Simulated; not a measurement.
### Question
CuF (zinc blende, F-43m) is relaxed with the unnamed program at the LDA level (PAW). What lattice parameters of the conventional cell result?

### Answer
a = 4.666 Å.

### Question
Is it a metal or does it have a gap at this level?

### Answer
No gap at this level.

The workflow started from an entry of the Crystallography Open Database (COD). Whether it is the stable phase at ambient conditions was not checked. The cell was relaxed with LDA under the symmetry of its start. At this level the phase is mechanically unstable. No spin polarisation was allowed. The volume moved by 32 % from the start of the relaxation. No Hubbard U is applied. Without spin polarisation and U, an open-shell compound can come out a false metal.

Potentials: the later of the program's two PAW sets.
